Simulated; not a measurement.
According to DFT-LDA with PAW potentials, GeAs in the monoclinic phase (C2/m; Pearson symbol mS24) relaxes to a = 14.989 Å, b = 3.800 Å, c = 9.283 Å, β = 98.7°. Ge on 4i has 4 nearest neighbours from 2.43 Å (tetrahedral); Ge on 4i has 4 nearest neighbours from 2.45 Å (tetrahedral); As on 4i has 3 nearest neighbours from 2.46 Å (trigonal pyramidal). Against the elements it lies at -2.2 kJ/mol of atoms, with no fitted shifts.

It is gapped at this level: 0.09 eV (indirect). The electron mass is 0.062, 0.073, 0.18 mₑ (principal values). The hole mass is 0.11, 0.35, 0.50 mₑ (principal values).

The bulk modulus is 38.1 GPa.

The start of the workflow was typed in or built on a structure type; neither database checked (COD, Materials Project) lists it. Whether it is the stable phase at ambient conditions was not checked. The LDA relaxation kept the symmetry of its start; its stability against distortions is not shown here. The volume moved by -23 % from the start of the relaxation. A crystal of weakly bound layers computed without a dispersion correction: the cell and the soft elastic constants depend strongly on that. The references are the lowest solids computed at this level, not always the standard phases. Scalar-relativistic: spin–orbit coupling is off unless named, which matters more the heavier the elements.

Potentials: the earlier of the program's two PAW sets. The files were generated under PBE; for other functionals the program regenerates the frozen cores, and for LDA and PBEsol the local potential too.
